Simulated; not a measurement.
The relaxed structure here is a generated cell of ZnAu: the first start was made by placing the elements on the sites of a structure type, and the end was not matched to a known phase here, so it may be hypothetical. Known forms of ZnAu include space group No. 221.

One stationary structure of ZnAu. All values below come from PBE (plane waves to 420 eV, PAW, scalar-relativistic).

```
CELL_PARAMETERS angstrom
      5.50510     0.00000     0.00000
      0.00000     5.04890     0.00000
      0.00000     0.00000     4.76436
ATOMIC_POSITIONS crystal
  Au 0.84045 0.44017 0.25000
  Au 0.84045 0.05983 0.75000
  Au 0.15955 0.55983 0.75000
  Au 0.15955 0.94017 0.25000
  Zn 0.35597 0.42977 0.25000
  Zn 0.35597 0.07023 0.75000
  Zn 0.64403 0.57023 0.75000
  Zn 0.64403 0.92977 0.25000
```

Question: Find the space group and the Wyckoff positions (tolerance 0.01 Å).

Answer: Space group Pbcm (No. 57); a = 5.505 Å, b = 5.049 Å, c = 4.764 Å, α = β = γ = 90.00°

```tsv
atom	site	symmetry	x	y	z
Au	4d	..m	0.1595	0.9402	0.2500
Zn	4d	..m	0.3560	0.4298	0.2500
```

Question: Give the shortest distances between elements (the closest pairs, up to four, under 3.6 Å).

Answer: Au–Zn 2.67 Å; Zn–Zn 2.95 Å; Au–Au 3.02 Å.

The volume per atom is 16.55 Å³. The density comes out as 13.16 g/cm³ and the band gap is zero (metallic). The density of states at the Fermi level is about 0.28 states/eV/atom (0.05 eV Fermi–Dirac broadening, 9×9×10 k-mesh).

No spin polarisation in the result.

The run could not lose the symmetry of its start, so the end can be a saddle point.

It was reached from a disturbed copy of a P4/nmm (No. 129) cell (AFLOW prototype AB_tP4_129_c_c (B11, as in TiCu)), against which it lies -0.01 eV/atom.
